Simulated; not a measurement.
**BiSI, vacancy hop by nudged elastic band**

input.yaml:

```yaml
crystal:
  lattice:
    - [8.560929, 0.0, 0.0]
    - [0.0, 10.271091, 0.0]
    - [0.0, 0.0, 8.378782]
  atoms:
    - { symbol: Bi, position: [0.1276139, 0.12346946, 0.1278191] }
    - { symbol: Bi, position: [0.87134538, 0.87259539, 0.37656932] }
    - { symbol: Bi, position: [0.63248358, 0.37334964, 0.12649401] }
    - { symbol: Bi, position: [0.3678172, 0.62541567, 0.37422724] }
    - { symbol: I, position: [0.48123582, 0.81786668, 0.12328075] }
    - { symbol: I, position: [0.52308451, 0.18141939, 0.37029915] }
    - { symbol: I, position: [0.02099713, 0.31796191, 0.37681517] }
    - { symbol: S, position: [0.82584812, 0.03862819, 0.12102571] }
    - { symbol: S, position: [0.17244109, 0.96069787, 0.37223502] }
    - { symbol: S, position: [0.32752209, 0.46124484, 0.12764101] }
    - { symbol: S, position: [0.67376048, 0.54119198, 0.37480177] }
    - { symbol: Bi, position: [0.13300213, 0.12549572, 0.62338876] }
    - { symbol: Bi, position: [0.87357133, 0.87155831, 0.87697794] }
    - { symbol: Bi, position: [0.62636435, 0.36978332, 0.6248618] }
    - { symbol: Bi, position: [0.37185642, 0.62244292, 0.87413071] }
    - { symbol: I, position: [0.47858376, 0.82115925, 0.628458] }
    - { symbol: I, position: [0.52216989, 0.18186649, 0.87361614] }
    - { symbol: I, position: [0.98144089, 0.68127227, 0.62144967] }
    - { symbol: I, position: [0.02152861, 0.31790542, 0.87739209] }
    - { symbol: S, position: [0.8286266, 0.03767518, 0.62351585] }
    - { symbol: S, position: [0.17755697, 0.9594046, 0.8768991] }
    - { symbol: S, position: [0.32244531, 0.45826373, 0.62560518] }
    - { symbol: S, position: [0.67167912, 0.53594489, 0.87438619] }
kpoints:
  mp_grid: { grid: [2, 2, 2] }
magnetization:
  spin_polarized: false
scf:
  occupations: { method: gaussian, width: 0.1 }
hamiltonian:
  pseudopotentials: { kind: paw }
  xc: pbe
basis:
  ecutwfc: 420
neb:
  images: 3
  relax_end_points: true
  climbing: true
  f_tol: 0.05
  max_iterations: 40
  order_check: false
  final_atoms:
    - { symbol: Bi, position: [0.1276139, 0.12346946, 0.1278191] }
    - { symbol: Bi, position: [0.87134538, 0.87259539, 0.37656932] }
    - { symbol: Bi, position: [0.63248358, 0.37334964, 0.12649401] }
    - { symbol: Bi, position: [0.3678172, 0.62541567, 0.37422724] }
    - { symbol: I, position: [0.48123582, 0.81786668, 0.12328075] }
    - { symbol: I, position: [0.52308451, 0.18141939, 0.37029915] }
    - { symbol: I, position: [0.02099713, 0.31796191, 0.37681517] }
    - { symbol: S, position: [0.82584812, 0.03862819, 0.12102571] }
    - { symbol: S, position: [0.17244109, 0.96069787, 0.37223502] }
    - { symbol: S, position: [0.32752209, 0.46124484, 0.12764101] }
    - { symbol: S, position: [0.67376048, 0.54119198, 0.37480177] }
    - { symbol: Bi, position: [0.13300213, 0.12549572, 0.62338876] }
    - { symbol: Bi, position: [0.87357133, 0.87155831, 0.87697794] }
    - { symbol: Bi, position: [0.62636435, 0.36978332, 0.6248618] }
    - { symbol: Bi, position: [0.37185642, 0.62244292, 0.87413071] }
    - { symbol: I, position: [0.47858376, 0.82115925, 0.628458] }
    - { symbol: I, position: [0.52216989, 0.18186649, 0.87361614] }
    - { symbol: I, position: [0.97470922, 0.67755853, 0.12644345] }
    - { symbol: I, position: [0.02152861, 0.31790542, 0.87739209] }
    - { symbol: S, position: [0.8286266, 0.03767518, 0.62351585] }
    - { symbol: S, position: [0.17755697, 0.9594046, 0.8768991] }
    - { symbol: S, position: [0.32244531, 0.45826373, 0.62560518] }
    - { symbol: S, position: [0.67167912, 0.53594489, 0.87438619] }
```

Run with:

```bash
dft run input.yaml --threads 4 --pin off --max-ram 8192MiB --backend cpu --events-out ev --progress --plain --runs-dir out
```

Origin of the cell: a database entry, scaled a little.

The cell is 1×1×2 cells of BiSI with one I taken out; atom 18 (I) hops into the empty site, 4.15 Å away before the end points are relaxed. All atoms were shaken by about 0.02 Å first.

Output (shortened):

```
Warning: neb: disabling space-group detection — the band's intermediate images generally break the endpoint symmetry, so no spatial operation reduces the k-mesh or symmetrises the density, ex […]
Pseudopotentials: kind: paw
Pseudopotential: Bi, paw, valence charge 15, recommended cutoff 420 eV (normal), Bi.paw
Pseudopotential: I, paw, valence charge 17, recommended cutoff 420 eV (normal), I.paw
Pseudopotential: S, paw, valence charge 6, recommended cutoff 420 eV (normal), S.paw
Functional definition: PBE
  exchange = pbe_x(kappa = kappa, mu = beta*pi^2/3)
  correlation = pbe_c(beta = beta)
parallel-image band execution: 3 concurrent image workers
NEB image 0
Crystal: 23 atoms, lattice volume = 736.747 Å³
Basis set: ecut = 420 eV, 14407 PW (Γ), exchange–correlation on 120×144×120 points (8 copies of the dense FFT grid, shifted against one another)
[… 9 lines left out …]
Initial density: superposition of atomic densities (neutral atoms: chi_scale 0, normalization atom), corrected by the library's trained network
Functional: x = pbe(κ = 0.804, μ = 0.219515), c = pbe(β = 0.066725)
SCF iter   1: F=—  HF=-158985.529178 eV  Δρ=2.44e-3  dr2=1.78e-1  defer=15
SCF iter   2: F=—  HF=-158985.510849 eV  Δρ=1.54e-3  dr2=5.20e-2  defer=39
SCF iter   3: F=—  HF=-158985.505768 eV  Δρ=1.07e-3  dr2=3.25e-2  defer=39
[… 4 lines left out …]
SCF iter   8: F=—  HF=-158985.499050 eV  Δρ=1.09e-5  dr2=1.68e-6  defer=30
SCF iter   9: F=—  HF=-158985.499051 eV  Δρ=4.53e-6  dr2=3.83e-7  defer=30
SCF iter  10: F=-158985.499051 eV  HF=-158985.499051 eV  Δρ=2.30e-6  dr2=8.73e-8
NEB iter   1: max|band force component| = 6.194e0 eV/Å  barrier→ = 2.7529 eV  barrier← = 2.7527 eV  Δτ_max = 0.2000 Å  (56 SCF iters)
NEB iter   2: max|band force component| = 1.131e0 eV/Å  barrier→ = 1.1992 eV  barrier← = 1.1990 eV  Δτ_max = 0.1204 Å  (30 SCF iters)
NEB iter   3: max|band force component| = 5.995e-1 eV/Å  barrier→ = 1.0410 eV  barrier← = 1.0408 eV  Δτ_max = 0.0687 Å  (25 SCF iters)
NEB iter   4: max|band force component| = 2.294e-1 eV/Å  barrier→ = 0.9751 eV  barrier← = 0.9749 eV  CI = image 2  Δτ_max = 0.0354 Å  (22 SCF iters)
NEB iter   5: max|band force component| = 1.332e-1 eV/Å  barrier→ = 0.9575 eV  barrier← = 0.9573 eV  CI = image 2  Δτ_max = 0.0313 Å  (21 SCF iters)
NEB iter   6: max|band force component| = 3.776e-2 eV/Å  barrier→ = 0.9505 eV  barrier← = 0.9503 eV  CI = image 2  Δτ_max = 0.0000 Å  (21 SCF iters)
--- NEB band (5 images, 6 band iterations, 175 SCF iterations, 112 more in tests of the images' electronic states and relaxations of end points) ---
  forward barrier  = 0.950523 eV
  backward barrier = 0.950317 eV
  lagrangian_above_aufbau_ev (what the smearing adds, to first order; not taken off the barriers): saddle image -0.015037 eV, end points -0.000171 and -0.000154 eV
  climbing image's point = of an order that was not read
  energies are F+E_penalty+E_count in eV, relative to image 0
  image     s (Å)  Δ vs image 0  max|band force component| (eV/Å)
      0    0.0000      0.000000                                 —
      1    1.1492      0.466824                          2.037e-2
  *   2    2.2983      0.950523                          3.776e-2
      3    3.4482      0.465825                          2.115e-2
      4    4.5982      0.000206                                 —
```

The converged band:

| image | path over all atoms (Å) | ΔF (eV) | I x | y | z (Å) |
| --- | --- | --- | --- | --- | --- |
| 0 | 0.00 | 0.000 | 8.73 | 6.86 | 5.24 |
| 1 | 1.15 | 0.467 | 8.76 | 6.69 | 4.21 |
| 2 | 2.30 | 0.951 | 8.72 | 6.61 | 3.14 |
| 3 | 3.45 | 0.466 | 8.76 | 6.69 | 2.07 |
| 4 | 4.60 | 0.000 | 8.73 | 6.86 | 1.05 |

Highest image (2), forces in eV/Å:

```xyz
23
Lattice="8.561 0.000 0.000 0.000 10.271 0.000 0.000 0.000 8.379" Properties=species:S:1:pos:R:3:forces:R:3 pbc="T T T" image=2
Bi    1.239    1.230    0.982    0.012    0.003    0.022
Bi    7.274    9.351    3.142   -0.024   -0.008    0.001
Bi    5.384    3.809    1.031    0.018    0.005    0.015
Bi    3.274    6.428    3.142   -0.038    0.015    0.000
I     4.470    8.551    1.034    0.001   -0.008    0.006
I     4.175    1.701    3.142   -0.014    0.004    0.000
I    -0.110    3.100    3.142    0.000   -0.010    0.000
S     7.224    0.588    0.888   -0.013   -0.005   -0.002
S     1.324    9.822    3.142   -0.005    0.019    0.000
S     2.888    4.679    1.038    0.002   -0.017   -0.002
S     5.734    5.444    3.142    0.009   -0.021    0.000
Bi    1.239    1.230    5.302    0.012    0.003   -0.022
Bi    7.307    9.060    7.331    0.010    0.014    0.001
Bi    5.384    3.809    5.253    0.018    0.005   -0.015
Bi    3.230    6.406    7.331   -0.006   -0.002    0.000
I     4.470    8.551    5.250    0.001   -0.008   -0.006
I     4.088    1.685    7.331    0.000    0.002    0.000
I     8.722    6.614    3.142    0.029    0.008    0.000
I    -0.060    3.506    7.331    0.009    0.003    0.000
S     7.224    0.588    5.396   -0.013   -0.005    0.001
S     1.339    9.567    7.331    0.001   -0.006    0.000
S     2.888    4.679    5.246    0.001   -0.017    0.002
S     5.718    5.613    7.331   -0.010    0.025    0.000
```

Barrier of this path: 0.95 eV forwards, 0.95 eV backwards, after 6 band iterations.

Caveats: no moments, though an odd count or open d shells may carry them; no spin-orbit coupling, though heavy elements are present; the k mesh is coarse if the cell is a metal; a small cell with a neutral vacancy and no spin, whose shape can make like sites unlike; the cell is held at a rescaled volume, and strain moves barriers; the hop was drawn among near neighbours and need not be the easiest path; few images and a loose tolerance, and neither the top nor the ends were tested for their order.

Time: 15 min on 4 threads of Arm Neoverse V1, on a shared host, peak memory 4.6 GiB, from the program's own first density.
